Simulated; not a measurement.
A starting guess for Rb:

```xyz
1
Lattice="-2.7950 2.7950 2.7950 2.7950 -2.7950 2.7950 2.7950 2.7950 -2.7950" Properties=species:S:1:pos:R:3 pbc="T T T"
Rb     0.0000     0.0000     0.0000
```

What pressure does the unnamed program at the LDA level (PAW) find here?

-0.3 GPa.

Cell and atoms are relaxed under the start's symmetry. What changes?

The volume shrinks by 10.5 % and the energy changes by -10 meV/atom; space group Im-3m. Structure at the end of this first relaxation, on a coarse k-mesh:
```xyz
1
Lattice="-2.6937 2.6937 2.6937 2.6937 -2.6937 2.6937 2.6937 2.6937 -2.6937" Properties=species:S:1:pos:R:3 pbc="T T T"
Rb     0.0000     0.0000     0.0000
```

The cell was relaxed with LDA under the symmetry of its start.

Potentials: the earlier of the program's two PAW sets. The files were generated under PBE; for other functionals the program regenerates the frozen cores, and for LDA and PBEsol the local potential too.
